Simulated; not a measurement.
A run. Input:

Input:
```yaml
crystal:
  lattice:
    - [0.0, 4.11342, 4.11342]
    - [4.11342, 0.0, 4.11342]
    - [4.11342, 4.11342, 0.0]
  atoms:
    - { symbol: Mg, position: [0.75, 0.75, 0.75] }
    - { symbol: Mg, position: [0.5, 0.5, 0.5] }
    - { symbol: Mg, position: [0.125, 0.625, 0.125] }
    - { symbol: Mg, position: [0.125, 0.125, 0.125] }
    - { symbol: Mg, position: [0.625, 0.125, 0.125] }
    - { symbol: Mg, position: [0.125, 0.125, 0.625] }
kpoints:
  mp_grid: { grid: [7, 7, 7] }
basis: { xc_grid: 2 }
hamiltonian:
  xc: pbesol
  pseudopotentials: { paw: { folder: ./paw }, kind: paw }
scf:
  occupations: { method: gaussian, width: 0.1 }
relax:
  f_tol: 0.02
  max_steps: 150
  cell: {}
output: { eigenvalues: true }
```

Output (shortened):

```
Pseudopotential: Mg, paw, valence charge 10
Functional definition: PBEsol
Crystal: 6 atoms, lattice volume = 139.200 Å³
Basis set: ecut = 420 eV, 2733 PW (Γ), exchange–correlation on 80×80×80 points (8 copies of the dense FFT grid, shifted against one another)
Bands: 36, of which v1, the nominal top of the filled ones, is band 30 counted from 1 (29 counted from 0)
Symmetry: 48 space group operations
Space group: Fd-3m (ITA 227), of the structure as read, at distance tolerance 5.2e-5 Å
k-points: 20 of 343
SCF iter   1: F=—  HF=-11472.002131 eV  |F-HF|=—  |Δ(HF+E_count)|=         —  Δρ=1.56e-2  dr2=5.68e-1  ethr=3.10e-3  ⟨swp⟩=8.6  Hψ=3309  notcnv=0
preconditioner: auto → Kerker (q_TF=auto, 2.371 Å⁻¹)
SCF iter   2: F=—  HF=-11471.933918 eV  |F-HF|=—  |Δ(HF+E_count)|=   6.82e-2  Δρ=1.09e-2  dr2=2.84e-1  ethr=9.47e-4  ⟨swp⟩=2.0  Hψ=962  notcnv=0  defer=16
SCF iter   3: F=—  HF=-11471.848336 eV  |F-HF|=—  |Δ(HF+E_count)|=   8.56e-2  Δρ=1.56e-3  dr2=5.15e-3  ethr=4.74e-4  ⟨swp⟩=2.0  Hψ=904  notcnv=0  defer=16
SCF iter   4: F=—  HF=-11471.847100 eV  |F-HF|=—  |Δ(HF+E_count)|=   1.24e-3  Δρ=4.16e-4  dr2=2.73e-4  ethr=8.58e-6  ⟨swp⟩=2.0  Hψ=1166  notcnv=0  defer=16
SCF iter   5: F=—  HF=-11471.847006 eV  |F-HF|=—  |Δ(HF+E_count)|=   9.46e-5  Δρ=1.19e-4  dr2=3.29e-5  ethr=4.56e-7  ⟨swp⟩=2.0  Hψ=1289  notcnv=0  defer=16
SCF iter   6: F=—  HF=-11471.846985 eV  |F-HF|=—  |Δ(HF+E_count)|=   2.08e-5  Δρ=3.28e-5  dr2=1.17e-6  ethr=5.49e-8  ⟨swp⟩=3.0  Hψ=1235  notcnv=0  defer=21
SCF iter   7: F=-11471.846984 eV  HF=-11471.846984 eV  |F-HF|=9.67e-9  |Δ(HF+E_count)|=   6.61e-7  Δρ=6.24e-6  dr2=7.66e-8  ethr=1.67e-10  ⟨swp⟩=9.6  Hψ=3511  notcnv=0
SCF 1 converged in 7 iterations: F = -11471.846984 eV  dr2 = 7.66e-8
relax step   1: F+E_penalty+E_count = -11471.84698407 eV  Δ(F+E_penalty+E_count) = +0.000e0 eV  max|allowed force component| = 3.180e-18 eV/Å  Δτ_max = 0.0000 Å  P = +0.261 GPa  Ω = 139.200 Å³  (7 SCF iters, dr2 threshold 1.00e-7 eV, accepted)
Crystal: 6 atoms, lattice volume = 140.026 Å³
iter 1 solved again at ethr=4.81e-8 eV; its pass at ethr=3.10e-3 eV (dr2=2.88e-5 eV) is discarded
SCF iter   1: F=—  HF=-11471.847775 eV  |F-HF|=—  |Δ(HF+E_count)|=         —  Δρ=9.14e-5  dr2=3.08e-5  ethr=4.81e-8  ⟨swp⟩=2.1  Hψ=3297  notcnv=0
preconditioner: auto → Resta (q_TF=auto, 2.369 Å⁻¹)
SCF iter   2: F=—  HF=-11471.847754 eV  |F-HF|=—  |Δ(HF+E_count)|=   2.07e-5  Δρ=5.52e-5  dr2=1.02e-5  ethr=4.81e-8  ⟨swp⟩=1.9  Hψ=780  notcnv=0
SCF iter   3: F=-11471.847750 eV  HF=-11471.847750 eV  |F-HF|=3.45e-8  |Δ(HF+E_count)|=   4.50e-6  Δρ=6.69e-6  dr2=7.96e-8  ethr=2.84e-10  ⟨swp⟩=3.8  Hψ=3011  notcnv=0
SCF 2 converged in 3 iterations: F = -11471.847750 eV  dr2 = 7.96e-8
relax step   2: F+E_penalty+E_count = -11471.84774959 eV  Δ(F+E_penalty+E_count) = -7.655e-4 eV  max|allowed force component| = 2.641e-17 eV/Å  Δτ_max = 0.0000 Å  P = +0.049 GPa  Ω = 140.026 Å³  energy of the carried Pulay correction = -3.093e-5 eV  (3 SCF …
Crystal: 6 atoms, lattice volume = 140.026 Å³
iter 1 solved again at ethr=2.76e-8 eV; its pass at ethr=3.10e-3 eV (dr2=1.66e-5 eV) is discarded
SCF iter   1: F=—  HF=-11471.847791 eV  |F-HF|=—  |Δ(HF+E_count)|=         —  Δρ=7.25e-6  dr2=8.22e-8  ethr=2.76e-8  ⟨swp⟩=3.4  Hψ=5139  notcnv=0
preconditioner: auto → Resta (q_TF=auto, 2.369 Å⁻¹)
SCF iter   2: F=—  HF=-11471.847780 eV  |F-HF|=—  |Δ(HF+E_count)|=   1.16e-5  Δρ=4.35e-6  dr2=3.08e-8  ethr=1.37e-10  ⟨swp⟩=2.0  Hψ=1145  notcnv=0
SCF iter   3: F=—  HF=-11471.847780 eV  |F-HF|=—  |Δ(HF+E_count)|=   7.19e-9  Δρ=7.16e-7  dr2=8.75e-10  ethr=5.14e-11  ⟨swp⟩=2.0  Hψ=991  notcnv=0
SCF iter   4: F=-11471.847780 eV  HF=-11471.847780 eV  |F-HF|=2.36e-11  |Δ(HF+E_count)|=  2.64e-10  Δρ=1.85e-7  dr2=4.34e-11  ethr=1.00e-12  ⟨swp⟩=3.9  Hψ=3018  notcnv=0
SCF 3 converged in 4 iterations: F = -11471.847780 eV  dr2 = 4.34e-11
relax step   3: F+E_penalty+E_count = -11471.84777957 eV  Δ(F+E_penalty+E_count) = -2.999e-5 eV  max|allowed force component| = 2.525e-17 eV/Å  Δτ_max = 0.0000 Å  P = +0.049 GPa  Ω = 140.026 Å³  stress off target by 4.92e-2 GPa  SCF on the basis re-selected …
basis re-selected at this cell: Δ(F+E_penalty+E_count) = -2.999e-5 eV, ΔP =  0.000 GPa vs the last step
the relaxation is at rest under the 48 symmetry operations that the run kept from its start: a minimum is not shown …
SCF converged after 4 iterations
Stability not checked: this state was not tested for a lower state beside it, because too few of the mixer's solves of this state at the end of the SCF gave a …
Free energy (F): -11471.847780 eV
Harris-Foulkes:  -11471.847780 eV  (|F-HF|=2.36e-11)
Internal energy: -11471.834030 eV  (E = F + TS)
E sigma→0 (E₀):  -11471.840905 eV
Entropy (-TS):   -0.013749 eV (-2.292 meV/atom)
Fermi energy:    5.409768 eV
--- Per-component energies (eV) ---
  E_band       = -2149.847270
  E_kinetic    = 415.213594
  E_local      = -10415.593947  (includes V_loc(G=0)·N_el)
  E_nonlocal   = 1175.953202
  E_hartree    = 3565.182573
  E_xc         = -154.012617
  E_vxc        = -199.585051  (∫ρ·V_xc dr)
  E_paw        = -1740.186374  (= ΣΔE_a)
  E_vpaw       = -256.199155  (= ΣTr[D̂ρ^β])
  E_aug_tail   = -0.000892  (compensation charges beyond the density's cutoff)
  E_ewald      = -4318.742745
  E_core_change = 0.353174  (= ΣΔE_core)
  E_smearing   = -0.013749  (= −TS)
  E_closure    =  0.000000  (closes the sum)
  Σ components = -11471.847780   (vs F -11471.847780, Δ=0.00e0)
  [band-id]    e_kinetic+e_local+e_nonlocal+2·e_hartree+e_vxc+e_vpaw+e_augmentation_tail = -2149.847102   (vs E_band -2149.847270, Δ=1.68e-4)
--- Forces (eV/Å), atoms counted from 1 ---
  atom   1  Mg     0.00000000     0.00000000     0.00000000
  atom   2  Mg     0.00000000     0.00000000     0.00000000
  atom   3  Mg     0.00000000     0.00000000     0.00000000
  atom   4  Mg     0.00000000     0.00000000     0.00000000
  atom   5  Mg     0.00000000     0.00000000     0.00000000
  atom   6  Mg     0.00000000     0.00000000     0.00000000
  max |Σ_I F_I| component: 1.16e-18 eV/Å
--- Stress (GPa, compression-positive) ---
        0.049193       0.000000       0.000000
        0.000000       0.049193       0.000000
        0.000000       0.000000       0.049193
  P = ⅓ Tr σ = 0.0492 GPa (0.492 kbar)
--- Band table (eV; the first three rows and the last of 20) ---
  k-point 0: bands = ["-70.5057", "-70.5054", "-70.1323", "-70.1251", "-70.1251", "-70.1251", "-37.4468", "-37.4468", "-37.4468", "-37.4446", "-37.4446", "-37.4446", "-37.1172", "-37.0892", "-37.0892", "-37.0892", "-37.0814", "-37.0814", "-37.0565", …
  k-point 1: bands = ["-70.5057", "-70.5054", "-70.1320", "-70.1254", "-70.1251", "-70.1251", "-37.4469", "-37.4469", "-37.4468", "-37.4446", "-37.4445", "-37.4445", "-37.1148", "-37.0884", "-37.0882", "-37.0882", "-37.0808", "-37.0808", "-37.0576", …
  k-point 2: bands = ["-70.5056", "-70.5054", "-70.1314", "-70.1261", "-70.1251", "-70.1251", "-37.4470", "-37.4470", "-37.4467", "-37.4446", "-37.4444", "-37.4444", "-37.1094", "-37.0864", "-37.0864", "-37.0854", "-37.0783", "-37.0783", "-37.0610", …
  k-point 19: bands = ["-70.5055", "-70.5055", "-70.1292", "-70.1282", "-70.1251", "-70.1251", "-37.4472", "-37.4472", "-37.4459", "-37.4455", "-37.4442", "-37.4441", "-37.0937", "-37.0863", "-37.0809", "-37.0804", "-37.0745", "-37.0741", "-37.0675", …
--- Relaxed structure (2 steps of the walk, 2 accepted, 1 SCFs on fresh bases) ---
  F+E_penalty+E_count = -11471.84777957 eV   max|allowed force component| = 2.525e-17 eV/Å   (the final SCF, on the basis selected at the relaxed cell)
  cell:  # Å, volume = 140.0257 Å³
    - [0.0, 4.121537741774471, 4.121537741774471]
    - [4.121537741774471, 0.0, 4.121537741774471]
    - [4.121537741774471, 4.121537741774471, 0.0]
  atoms:
    - { symbol: Mg, position: [0.7500000000000001, 0.7500000000000001, 0.7500000000000001] }
    - { symbol: Mg, position: [0.5, 0.5, 0.5] }
    - { symbol: Mg, position: [0.125, 0.625, 0.125] }
    - { symbol: Mg, position: [0.125, 0.125, 0.125] }
    - { symbol: Mg, position: [0.625, 0.125, 0.125] }
    - { symbol: Mg, position: [0.125, 0.125, 0.625] }
```

Cost: roughly 12 core-seconds on shared cores.

The start of the workflow was typed in or built on a structure type; neither database checked (COD, Materials Project) lists it. It is not the phase usual at ambient conditions (space group No. 194). The PBEsol relaxation kept the symmetry of its start; its stability against distortions is not shown here.

Potentials: the earlier of the program's two PAW sets. The files were generated under PBE; for other functionals the program regenerates the frozen cores, and for LDA and PBEsol the local potential too.

The program is a plane-wave DFT code.
